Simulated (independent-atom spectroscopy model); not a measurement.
**Li₅Cr₂O₈: electron backscattering and penetration**

Material: Li₅Cr₂O₈, density 2.371 g/cm³ (from a DFT-relaxed cell). Monte Carlo simulation with 6000 electron tracks, free-atom Dirac elastic cross sections and the Joy-Luo stopping power; no straggling, secondaries or channelling.

Beam tilt 0° from the normal.

```
beam (keV)  backscatter coefficient  mean exit energy / beam energy  depth holding 99 % of tracks (nm)  median deposition depth (nm)  radius holding 90 % of exits (nm)
         5                     0.14                            0.61                                350                           130                                200
        10                     0.14                            0.60                               1100                           430                                660
        15                     0.14                            0.61                               2300                           870                               1400
```

Run: 0.84 s of CPU time on 1 thread of Intel(R) Xeon(R) Processor @ 2.60GHz (shared host), peak memory 0.87 GiB.
